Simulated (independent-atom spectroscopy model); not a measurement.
# CeBPt₃: photoelectron survey

Material: CeBPt₃, density 15.022 g/cm³ (from a cell in the Crystallography Open Database). Simulated survey. Each area is atoms × Dirac-Hartree-Slater cross section × dipole angular factor (unpolarised light) × TPP-2M mean free path, with flat transmission and tabulated elemental binding energies, so there are no chemical shifts. The TPP-2M gap parameter is set to 0, which shortens the paths if the solid is an insulator. At this photon energy non-dipole terms are ignored and TPP-2M is extrapolated. Listed are full shells bound by more than 14 eV, with kinetic energy above 150 eV and area above 1 % of the strongest (a doublet is listed only if both partners pass the cuts on binding and kinetic energy, and then whole if its stronger partner passes 1 %); Auger lines and the 2s levels of N, O and F are left out, and shallow levels are bands in real solids.

Input settings:

```yaml
task: "xps"
elements: ["Ce", "B", "Pt"]
counts: [1, 1, 3]
density: 15.022   # g/cm^3
photon_energy: 2984.3   # eV
source_analyser_angle: 60   # deg
valence_electrons: 42
tpp_gap_parameter: 0.0   # eV
```

Conditions: photon energy 2984.3 eV, 60° between source and analyser.

```tsv
binding energy (eV)	assignment	relative intensity
51.7	Pt 5p3/2	4.8
65.3	Pt 5p1/2	2.4
71.2	Pt 4f7/2	12.1
74.5	Pt 4f5/2	9.7
101.7	Pt 5s	2.3
109.0	Ce 4d	5.5
206.5	Ce 4p3/2	3.9
223.2	Ce 4p1/2	2.0
291.0	Ce 4s	1.8
314.6	Pt 4d5/2	36.6
331.6	Pt 4d3/2	26.2
519.4	Pt 4p3/2	25.0
609.1	Pt 4p1/2	11.3
725.4	Pt 4s	8.8
883.8	Ce 3d5/2	15.4
902.4	Ce 3d3/2	10.8
1187.0	Ce 3p3/2	13.0
1274.0	Ce 3p1/2	6.4
1436.0	Ce 3s	4.5
2122.0	Pt 3d5/2	100.0
2202.0	Pt 3d3/2	66.0
```

Problem. How do the shares of the listed intensity compare with the atomic fractions?

Solution. Pt: 82.8 % of the intensity, 60.0 % of the atoms; Ce: 17.2 % of the intensity, 20.0 % of the atoms. Subshell cross sections and mean free paths differ from peak to peak. No peak is listed for B (not excited, outside the range or under the cut).
